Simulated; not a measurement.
Pd:
```xyz
1
Lattice="2.5654 0.0000 0.0000 0.0000 2.5654 0.0000 0.0000 0.0000 2.5654" Properties=species:S:1:pos:R:3 pbc="T T T"
Pd     0.0000     0.0000     0.0000
```

Relaxed with PBEsol. Special points in fractions of this cell's reciprocal vectors: Γ (0.000, 0.000, 0.000); X (0.000, 0.500, 0.000); M (0.500, 0.500, 0.000); R (0.500, 0.500, 0.500).

Problem. List the band energies nearest the Fermi level at these points for the unnamed program at the PBEsol level (PAW).

Solution. In eV from the Fermi level; about four levels below and three above (degenerate sets whole), none deeper than 8.9 eV; … stands for higher levels left out; points with the same levels are listed once.

| k | below | above |
|---|---|---|
| Γ | -6.38 -4.88 -4.88 | … |
| X | -4.37 -4.20 -1.65 -1.65 | 0.18 … |
| M | -5.11 -3.66 -1.34 -1.34 | 1.24 … |
| R | -4.17 -4.17 -4.17 | 1.34 1.34 … |

Space group Pm-3m (simple cubic). A made-up cell: these elements were put on the sites of a structure type; neither database checked (COD, Materials Project) lists it. It is not the phase usual at ambient conditions (space group No. 225). The PBEsol relaxation kept the symmetry of its start. At this level the phase is mechanically unstable. No spin polarisation was allowed. Spin–orbit coupling is left out wherever it is not named.

Potentials: the earlier of the program's two PAW sets. The files were generated under PBE; for other functionals the program regenerates the frozen cores, and for LDA and PBEsol the local potential too.
